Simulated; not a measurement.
Input:

Input:
```yaml
crystal:
  lattice:
    - [4.2488846683, 0.0, 0.0]
    - [-2.1244423341, 3.6796420605, 0.0]
    - [0.0, 0.0, 6.923587714]
  atoms:
    - { symbol: Ca, position: [0.0, 0.0, 0.0] }
    - { symbol: Cd, position: [0.3333333333, 0.6666666667, 0.6383887989] }
    - { symbol: Cd, position: [0.6666666667, 0.3333333333, 0.3616112011] }
    - { symbol: P, position: [0.6666666667, 0.3333333333, 0.761073613] }
    - { symbol: P, position: [0.3333333333, 0.6666666667, 0.238926387] }
kpoints:
  mp_grid: { grid: [8, 8, 4] }
basis: { xc_grid: 2 }
hamiltonian:
  xc: pbesol
  pseudopotentials: { kind: paw }
scf:
  occupations: { method: gaussian, width: 0.01 }
relax:
  f_tol: 0.002
  max_steps: 60
  cell: { stress_tol: 0.008 }
output: { eigenvalues: true }
```

Output (shortened):

```
Pseudopotential: Ca, paw, valence charge 10
Pseudopotential: Cd, paw, valence charge 20
Pseudopotential: P, paw, valence charge 5
Functional definition: PBEsol
Crystal: 5 atoms, lattice volume = 108.246 Å³
Basis set: ecut = 420 eV, 2093 PW (Γ), exchange–correlation on 60×60×96 points (8 copies of the dense FFT grid, shifted against one another)
Bands: 36, of which v1, the nominal top of the filled ones, is band 30 counted from 1 (29 counted from 0)
Symmetry: 12 space group operations
Space group: P-3m1 (ITA 164), of the structure as read, at distance tolerance 4.8e-5 Å
k-points: 35 of 256
SCF iter   1: F=—  HF=-19644.939740 eV  |F-HF|=—  |Δ(HF+E_count)|=         —  Δρ=5.76e-3  dr2=5.76e-2  ethr=1.77e-3  ⟨swp⟩=10.0  Hψ=6180  notcnv=0
preconditioner: auto → Resta (q_TF=auto, 2.473 Å⁻¹)
SCF iter   2: F=—  HF=-19644.924863 eV  |F-HF|=—  |Δ(HF+E_count)|=   1.49e-2  Δρ=2.42e-3  dr2=1.05e-2  ethr=9.59e-5  ⟨swp⟩=3.1  Hψ=2072  notcnv=0  defer=50
SCF iter   3: F=—  HF=-19644.922070 eV  |F-HF|=—  |Δ(HF+E_count)|=   2.79e-3  Δρ=5.24e-4  dr2=3.29e-4  ethr=1.75e-5  ⟨swp⟩=3.0  Hψ=2107  notcnv=0  defer=50
SCF iter   4: F=—  HF=-19644.922075 eV  |F-HF|=—  |Δ(HF+E_count)|=   4.99e-6  Δρ=1.79e-4  dr2=5.37e-5  ethr=5.49e-7  ⟨swp⟩=2.4  Hψ=1834  notcnv=0  defer=50
SCF iter   5: F=—  HF=-19644.922093 eV  |F-HF|=—  |Δ(HF+E_count)|=   1.85e-5  Δρ=4.20e-5  dr2=2.89e-6  ethr=8.95e-8  ⟨swp⟩=2.0  Hψ=1420  notcnv=0  defer=50
SCF iter   6: F=—  HF=-19644.922095 eV  |F-HF|=—  |Δ(HF+E_count)|=   2.17e-6  Δρ=1.07e-5  dr2=2.30e-7  ethr=4.82e-9  ⟨swp⟩=2.1  Hψ=1683  notcnv=0  defer=50
SCF iter   7: F=-19644.922096 eV  HF=-19644.922096 eV  |F-HF|=6.66e-10  |Δ(HF+E_count)|=   1.90e-7  Δρ=4.67e-6  dr2=2.44e-8  ethr=1.67e-10  ⟨swp⟩=10.5  Hψ=5485  notcnv=0
SCF 1 converged in 7 iterations: F = -19644.922096 eV  dr2 = 2.44e-8
relax step   1: F+E_penalty+E_count = -19644.92209568 eV  Δ(F+E_penalty+E_count) = +0.000e0 eV  max|allowed force component| = 9.654e-3 eV/Å  Δτ_max = 0.0000 Å  P = -0.019 GPa  Ω = 108.246 Å³  (7 SCF iters, dr2 threshold 1.00e-7 eV, accepted)
Crystal: 5 atoms, lattice volume = 108.183 Å³
iter 1 solved again at ethr=3.47e-8 eV; its pass at ethr=3.10e-3 eV (dr2=2.08e-5 eV) is discarded
SCF iter   1: F=—  HF=-19644.922156 eV  |F-HF|=—  |Δ(HF+E_count)|=         —  Δρ=8.12e-5  dr2=2.16e-5  ethr=3.47e-8  ⟨swp⟩=3.0  Hψ=6330  notcnv=0
preconditioner: auto → Resta (q_TF=auto, 2.473 Å⁻¹)
SCF iter   2: F=—  HF=-19644.922165 eV  |F-HF|=—  |Δ(HF+E_count)|=   8.56e-6  Δρ=3.95e-5  dr2=2.52e-6  ethr=3.47e-8  ⟨swp⟩=2.0  Hψ=1419  notcnv=0
SCF iter   3: F=—  HF=-19644.922139 eV  |F-HF|=—  |Δ(HF+E_count)|=   2.58e-5  Δρ=1.40e-5  dr2=2.38e-7  ethr=4.19e-9  ⟨swp⟩=2.0  Hψ=1455  notcnv=0
SCF iter   4: F=—  HF=-19644.922139 eV  |F-HF|=—  |Δ(HF+E_count)|=   3.10e-8  Δρ=6.15e-6  dr2=3.91e-8  ethr=3.97e-10  ⟨swp⟩=2.0  Hψ=1882  notcnv=0
SCF iter   5: F=-19644.922139 eV  HF=-19644.922139 eV  |F-HF|=8.37e-11  |Δ(HF+E_count)|=   7.24e-9  Δρ=1.39e-6  dr2=3.32e-9  ethr=1.05e-11  ⟨swp⟩=4.2  Hψ=5559  notcnv=0
SCF 2 converged in 5 iterations: F = -19644.922139 eV  dr2 = 3.32e-9
relax step   2: F+E_penalty+E_count = -19644.92213895 eV  Δ(F+E_penalty+E_count) = -4.327e-5 eV  max|allowed force component| = 3.931e-3 eV/Å  Δτ_max = 0.0019 Å  P = +0.010 GPa  Ω = 108.183 Å³  energy of the carried Pulay correction = +1.100e-5 eV  (5 SCF …
Crystal: 5 atoms, lattice volume = 108.208 Å³
iter 1 solved again at ethr=6.23e-9 eV; its pass at ethr=3.10e-3 eV (dr2=3.74e-6 eV) is discarded
SCF iter   1: F=—  HF=-19644.922142 eV  |F-HF|=—  |Δ(HF+E_count)|=         —  Δρ=2.57e-5  dr2=3.93e-6  ethr=6.23e-9  ⟨swp⟩=3.0  Hψ=6604  notcnv=0
preconditioner: auto → Resta (q_TF=auto, 2.473 Å⁻¹)
SCF iter   2: F=—  HF=-19644.922138 eV  |F-HF|=—  |Δ(HF+E_count)|=   3.74e-6  Δρ=1.10e-5  dr2=4.03e-7  ethr=6.23e-9  ⟨swp⟩=2.0  Hψ=1415  notcnv=0
SCF iter   3: F=—  HF=-19644.922138 eV  |F-HF|=—  |Δ(HF+E_count)|=   8.88e-8  Δρ=3.87e-6  dr2=1.76e-8  ethr=6.72e-10  ⟨swp⟩=2.0  Hψ=1429  notcnv=0
SCF iter   4: F=—  HF=-19644.922138 eV  |F-HF|=—  |Δ(HF+E_count)|=   4.28e-9  Δρ=1.31e-6  dr2=1.49e-9  ethr=2.93e-11  ⟨swp⟩=2.2  Hψ=1884  notcnv=0
SCF iter   5: F=-19644.922138 eV  HF=-19644.922138 eV  |F-HF|=1.46e-11  |Δ(HF+E_count)|=  3.13e-10  Δρ=3.06e-7  dr2=9.59e-11  ethr=1.61e-12  ⟨swp⟩=5.2  Hψ=4559  notcnv=0
SCF 3 converged in 5 iterations: F = -19644.922138 eV  dr2 = 9.59e-11
relax step   3: F+E_penalty+E_count = -19644.92213816 eV  Δ(F+E_penalty+E_count) = +7.912e-7 eV  max|allowed force component| = 4.099e-4 eV/Å  Δτ_max = 0.0006 Å  P =  0.000 GPa  Ω = 108.208 Å³  energy of the carried Pulay correction = +6.600e-6 eV  (5 SCF …
Crystal: 5 atoms, lattice volume = 108.208 Å³
iter 1 solved again at ethr=2.70e-7 eV; its pass at ethr=3.10e-3 eV (dr2=1.62e-4 eV) is discarded
SCF iter   1: F=—  HF=-19644.922140 eV  |F-HF|=—  |Δ(HF+E_count)|=         —  Δρ=1.69e-6  dr2=1.25e-9  ethr=2.70e-7  ⟨swp⟩=3.5  Hψ=9658  notcnv=0
preconditioner: auto → Resta (q_TF=auto, 2.473 Å⁻¹)
SCF iter   2: F=—  HF=-19644.922131 eV  |F-HF|=—  |Δ(HF+E_count)|=   8.82e-6  Δρ=9.09e-7  dr2=4.15e-10  ethr=2.08e-12  ⟨swp⟩=4.7  Hψ=3277  notcnv=0
SCF iter   3: F=—  HF=-19644.922131 eV  |F-HF|=—  |Δ(HF+E_count)|=  6.18e-11  Δρ=5.19e-7  dr2=1.07e-10  ethr=1.00e-12  ⟨swp⟩=2.0  Hψ=1360  notcnv=0
SCF iter   4: F=—  HF=-19644.922131 eV  |F-HF|=—  |Δ(HF+E_count)|=  6.18e-11  Δρ=5.58e-8  dr2=3.14e-12  ethr=1.00e-12  ⟨swp⟩=1.7  Hψ=1303  notcnv=0
SCF iter   5: F=-19644.922131 eV  HF=-19644.922131 eV  |F-HF|=0.00e0  |Δ(HF+E_count)|=  3.64e-12  Δρ=2.46e-8  dr2=9.22e-13  ethr=1.00e-12  ⟨swp⟩=6.7  Hψ=5166  notcnv=0
SCF 4 converged in 5 iterations: F = -19644.922131 eV  dr2 = 9.22e-13
relax step   4: F+E_penalty+E_count = -19644.92213101 eV  Δ(F+E_penalty+E_count) = +7.144e-6 eV  max|allowed force component| = 4.097e-4 eV/Å  Δτ_max = 0.0000 Å  P =  0.000 GPa  Ω = 108.208 Å³  stress off target by 4.57e-4 GPa  SCF on the basis re-selected at …
basis re-selected at this cell: Δ(F+E_penalty+E_count) = +7.144e-6 eV, ΔP =  0.000 GPa vs the last step
the relaxation is at rest under the 12 symmetry operations that the run kept from its start: a minimum is not shown …
SCF converged after 5 iterations
Stability not checked: this state was not tested for a lower state beside it, because too few of the mixer's solves of this state at the end of the SCF gave a …
Free energy (F): -19644.922131 eV
Harris-Foulkes:  -19644.922131 eV  (|F-HF|=0.00e0)
Internal energy: -19644.922131 eV  (E = F + TS)
E sigma→0 (E₀):  -19644.922131 eV
Fermi energy:    10.479678 eV
--- Per-component energies (eV) ---
  E_band       = -1027.963900
  E_kinetic    = 1428.300772
  E_local      = -8616.855887  (includes V_loc(G=0)·N_el)
  E_nonlocal   = 204.483112
  E_hartree    = 3924.215736
  E_xc         = -610.566115
  E_vxc        = -736.237768  (∫ρ·V_xc dr)
  E_paw        = -9970.849945  (= ΣΔE_a)
  E_vpaw       = -1156.085666  (= ΣTr[D̂ρ^β])
  E_aug_tail   = 0.000023  (compensation charges beyond the density's cutoff)
  E_ewald      = -6004.544734
  E_core_change = 0.894906  (= ΣΔE_core)
  E_smearing   =  0.000000  (= −TS)
  E_closure    =  0.000000  (closes the sum)
  Σ components = -19644.922131   (vs F -19644.922131, Δ=0.00e0)
  [band-id]    e_kinetic+e_local+e_nonlocal+2·e_hartree+e_vxc+e_vpaw+e_augmentation_tail = -1027.963941   (vs E_band -1027.963900, Δ=-4.12e-5)
--- Forces (eV/Å), atoms counted from 1 ---
  atom   1  Ca     0.00000000     0.00000000     0.00000000
  atom   2  Cd     0.00000000     0.00000000     0.00040973
  atom   3  Cd     0.00000000     0.00000000    -0.00040973
  atom   4  P      0.00000000     0.00000000     0.00012912
  atom   5  P      0.00000000     0.00000000    -0.00012912
  max |Σ_I F_I| component: 1.85e-17 eV/Å
--- Stress (GPa, compression-positive) ---
       -0.000457       0.000000       0.000000
        0.000000      -0.000457       0.000000
        0.000000       0.000000      -0.000422
  P = ⅓ Tr σ = -0.0004 GPa (-0.004 kbar)
--- Band table (eV; the first three rows and the last of 35) ---
  k-point 0: bands = ["-92.5010", "-92.4995", "-53.5981", "-53.5937", "-53.5937", "-53.5880", "-53.5857", "-53.5857", "-30.5090", "-11.6786", "-11.5930", "-11.5930", "-1.2510", "-0.6012", "1.0102", "1.0102", "1.0459", "1.0459", "1.4283", "1.4283", "1.6104", …
  k-point 1: bands = ["-92.5010", "-92.4995", "-53.5981", "-53.5937", "-53.5937", "-53.5880", "-53.5857", "-53.5857", "-30.5090", "-11.6788", "-11.5930", "-11.5930", "-1.1429", "-0.6746", "1.0056", "1.0056", "1.0485", "1.0485", "1.4336", "1.4336", "1.5512", …
  k-point 2: bands = ["-92.5010", "-92.4995", "-53.5981", "-53.5937", "-53.5937", "-53.5880", "-53.5857", "-53.5857", "-30.5090", "-11.6790", "-11.5930", "-11.5930", "-0.8925", "-0.8906", "1.0012", "1.0012", "1.0511", "1.0511", "1.3982", "1.4388", "1.4388", …
  k-point 34: bands = ["-92.5004", "-92.5001", "-53.5975", "-53.5972", "-53.5950", "-53.5858", "-53.5853", "-53.5848", "-30.5049", "-11.6609", "-11.6488", "-11.6299", "-0.5116", "-0.4932", "1.1173", "1.2471", "1.2701", "1.3116", "1.3851", "1.4915", "1.5062", …
--- Relaxed structure (3 steps of the walk, 3 accepted, 1 SCFs on fresh bases) ---
  F+E_penalty+E_count = -19644.92213101 eV   max|allowed force component| = 4.097e-4 eV/Å   (the final SCF, on the basis selected at the relaxed cell)
  cell:  # Å, volume = 108.2084 Å³
    - [4.246931979181676, -2.8854132992836852e-11, 0.0]
    - [-2.1234659895658496, 3.6779509821302834, 0.0]
    - [0.0, 0.0, 6.92754811610611]
  atoms:
    - { symbol: Ca, position: [0.0, 0.0, 0.0] }
    - { symbol: Cd, position: [0.3333333333333333, 0.6666666666666665, 0.6382838097951563] }
    - { symbol: Cd, position: [0.6666666666666666, 0.3333333333333333, 0.3617161902048435] }
    - { symbol: P, position: [0.6666666666666666, 0.3333333333333333, 0.7612513794853147] }
    - { symbol: P, position: [0.3333333333333333, 0.6666666666666665, 0.23874862051468507] }
```

Cost: about 40 core-seconds (a rough figure) on shared cores.

The first step of the workflow began from a Materials Project structure, measured or hypothetical; the Crystallography Open Database files this formula in space group No. 164, but the cells were not matched. Its standing as an ambient phase is unchecked. Symmetry was held in the PBEsol relaxation; whether a distortion lowers the energy is not shown. Spin–orbit coupling is left out wherever it is not named.

Potentials: the later of the program's two PAW sets.

The program is a plane-wave DFT code.
